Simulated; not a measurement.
Li (9R (Sm type)), relaxed with PBEsol (plane waves, PAW): a = b = 3.0558 Å, c = 22.4974 Å, α = β = 90.00°, γ = 120.00°.

### Question
The same phase is relaxed and computed with r²SCAN+D4 in the same code. What is the cell now?

### Answer
a = 3.0911 Å, b = 3.0911 Å, c = 22.7404 Å, α = 90.00°, β = 90.00°, γ = 120.00°.

Not the usual ambient phase: Li, 9R (Sm type). All cells were relaxed under the symmetry of their starts (and spin orders); stability against distortions was not tested throughout.

Potentials: the later of the program's two PAW sets.

The program is a plane-wave DFT code.
